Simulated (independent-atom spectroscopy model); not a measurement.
# CuSO₄: photoelectron survey

Material: CuSO₄, density 3.939 g/cm³ (from a DFT-relaxed cell). Simulated without chemical shifts from Dirac-Slater cross sections, dipole angular factors and TPP-2M paths; analyser transmission is flat. The TPP-2M gap parameter is set to 0, which shortens the paths if the solid is an insulator. At this photon energy non-dipole terms are ignored and TPP-2M is extrapolated. Listed are full shells bound by more than 14 eV, with kinetic energy above 150 eV and area above 1 % of the strongest (a doublet is listed only if both partners pass the cuts on binding and kinetic energy, and then whole if its stronger partner passes 1 %); Auger lines and the 2s levels of N, O and F are left out, and shallow levels are bands in real solids.

Input settings:

```yaml
task: "xps"
elements: ["Cu", "S", "O"]
counts: [1, 1, 4]
density: 3.939   # g/cm^3
photon_energy: 9251.7   # eV
source_analyser_angle: 54.7   # deg
valence_electrons: 41
tpp_gap_parameter: 0.0   # eV
```

Conditions: photon energy 9251.7 eV, 54.7° between source and analyser.

```tsv
binding energy (eV)	assignment	relative intensity
75.1	Cu 3p3/2	4.7
77.3	Cu 3p1/2	2.6
122.5	Cu 3s	10.8
162.5	S 2p3/2	1.1
163.6	S 2p1/2	0.60
230.9	S 2s	8.5
532.0	O 1s	29.0
932.7	Cu 2p3/2	33.9
952.3	Cu 2p1/2	18.5
1096.7	Cu 2s	67.9
2472.0	S 1s	100.0
8979.0	Cu 1s	70.0
```
